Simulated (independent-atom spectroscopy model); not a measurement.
**V₆Ga₅: neutron scattering length density**

Material: V₆Ga₅, density 6.958 g/cm³ (from a DFT-relaxed cell). Computed from tabulated neutron scattering lengths and cross sections; absorption goes as the wavelength, and magnetic scattering is left out.

Wavelength 4 Å.

- Scattering length density: 2.16 × 10⁻⁶ Å⁻²
- Critical q: 0.0104 Å⁻¹
- Absorption coefficient: 0.630 cm⁻¹
- Incoherent coefficient: 0.200 cm⁻¹
- N × coherent cross section (no crystal structure): 0.214 cm⁻¹
- 1/e length, absorption and incoherent: 12.0 mm
- X-ray scattering length density at Cu Kα (rₑNΣf₁, Henke): 51.8 × 10⁻⁶ Å⁻²
